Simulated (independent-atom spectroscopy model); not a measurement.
Calculated: angle-resolved photoelectron peak ratio of a uniform film on a substrate, with effective attenuation lengths from TPP-2M inelastic mean free paths (nominal band gaps) corrected for elastic scattering by the single-scattering albedo, Dirac-Hartree-Slater cross sections, magic-angle geometry in the dipole approximation. Angles are from the surface normal. Film Si (2.14 g/cm³) on GaAs (5.32 g/cm³), photon energy 1486.7 eV, peaks Si 2s (film) and Ga 2p3/2 (substrate).

Attenuation lengths: 2.82 nm for the film peak in the film, 0.970 nm for the substrate peak in the film and 0.826 nm in the substrate.

Q: The model is R = R∞·[1 − exp(−d/(L_f cos θ))]/exp(−d/(L_s cos θ)), with L_f and L_s the lengths of the film and substrate peaks in the film, and R∞ = 0.3175 the ratio of the two bulk signals. How thick is the film?

| emission angle (°) | film/substrate ratio |
| --- | --- |
| 0 | 0.0678 |
| 10 | 0.0692 |
| 20 | 0.0738 |
| 30 | 0.0828 |
| 40 | 0.0988 |
| 45 | 0.111 |
| 50 | 0.129 |
| 55 | 0.155 |

A: d = 0.42 nm. At normal emission 1 − exp(−d/L_f) = 0.138 and exp(−d/L_s) = 0.649, which gives R ≈ 0.0678.
